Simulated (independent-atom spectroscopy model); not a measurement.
X-ray reflectivity of BN / Si

Simulated: specular X-ray reflectivity by Parratt recursion with Névot-Croce roughness and Henke factors; no beam divergence or background; θ is the grazing angle of incidence, not 2θ. Photon energy 17479.3 eV; layers from the top.

| layer | density (g/cm³) | thickness (nm) | roughness of its top (nm) |
| --- | --- | --- | --- |
| BN | 1.99 | 26.4 | 0.87 |
| Si | 2.33 | substrate | 0.31 |

```csv
θ (°),log₁₀ R
0.07,0.00
0.09,0.00
0.11,-0.90
0.13,-1.39
0.15,-2.21
0.17,-2.04
0.19,-2.29
0.21,-2.91
0.23,-2.86
0.25,-2.83
0.27,-3.25
0.29,-3.65
0.31,-3.40
0.33,-3.51
0.35,-4.05
0.37,-4.14
0.39,-3.90
0.41,-4.12
0.43,-4.80
0.45,-4.55
0.47,-4.38
0.49,-4.73
0.51,-5.54
0.53,-4.93
0.55,-4.84
0.57,-5.37
0.59,-6.12
0.61,-5.29
0.63,-5.31
0.65,-6.07
0.67,-6.36
0.69,-5.65
0.71,-5.77
0.73,-6.80
0.75,-6.47
0.77,-5.99
0.79,-6.22
0.81,-7.21
0.83,-6.60
0.85,-6.33
0.87,-6.62
0.89,-7.20
0.91,-6.77
0.93,-6.65
0.95,-6.95
0.97,-7.22
0.99,-6.97
1.01,-6.95
1.03,-7.20
1.05,-7.31
```

The reflectivity stays below one half from 0.11° on. Away from its ends the grid shows 12 minima deeper than 0.02 in log₁₀ R, and log₁₀ R is -7.3 at 1.05°. Above the critical angle this step would barely resolve the fastest fringes.
